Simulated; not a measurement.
A geometry of ScF3 away from equilibrium: step 6 of the relaxation of a relaxed ScF3 cell squeezed uniformly to 70 % of its volume. Calculation: PBEsol (plane waves to 420 eV, PAW, scalar-relativistic). Γ-centred k-mesh 7×7×7 on the run's cell (coarser than for final values), Fermi–Dirac smearing 0.05 eV.

```xyz
4
Lattice="3.9212 0.0000 0.0000 0.0000 3.9212 0.0000 0.0000 0.0000 3.9212" Properties=species:S:1:pos:R:3:forces:R:3 pbc="T T T" free_energy=-4520.077 pressure_GPa=8.5
Sc     0.0000     0.0000     0.0000    0.0000    0.0000    0.0000
F      1.9606     0.0000     0.0000    0.0000    0.0000    0.0000
F      0.0000     1.9606     0.0000    0.0000    0.0000    0.0000
F      0.0000     0.0000     1.9606    0.0000    0.0000    0.0000
```

Positions in Å, forces in eV/Å, free energy of the cell in eV (comparable only within this code, potentials and settings). Largest force: all forces are below 0.005 eV/Å; the geometry lies 0.03 eV/atom above the end of its relaxation.

No spin polarisation in the result.

The run could not lose the symmetry of its start.

All atoms sit on sites fixed by symmetry, so only the cell could relax.
